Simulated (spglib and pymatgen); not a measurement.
# BiTeBr in P3m1

Space group P3m1 (No. 156); a = b = 4.3096 Å, c = 6.8078 Å, α = β = 90.00°, γ = 120.00°

| atom | site | symmetry | x | y | z |
|---|---|---|---|---|---|
| Bi | 1a | 3m. | 0.0000 | 0.0000 | 0.0062 |
| Te | 1b | 3m. | 0.3333 | 0.6667 | 0.2609 |
| Br | 1c | 3m. | 0.6667 | 0.3333 | 0.7329 |

All Te atoms are moved by 0.15 Å along [010], the rest is kept.

Q: Which space group has the crystal after this change?

A: Triclinic, point group 1 (order 1, from 6), Pearson symbol aP3. Sites in one of the equivalent settings:

Space group P1 (No. 1); a = 4.3096 Å, b = 4.3096 Å, c = 6.8078 Å, α = 90.00°, β = 90.00°, γ = 120.00°

```csv
atom,site,symmetry,x,y,z
Bi,1a,1,0.0000,0.0000,0.0062
Te,1a,1,0.3333,0.7015,0.2609
Br,1a,1,0.6667,0.3333,0.7329
```

Coordinates from mp-33723 of the Materials Project (computed, not measured). By spglib and pymatgen, symprec 0.01 Å.
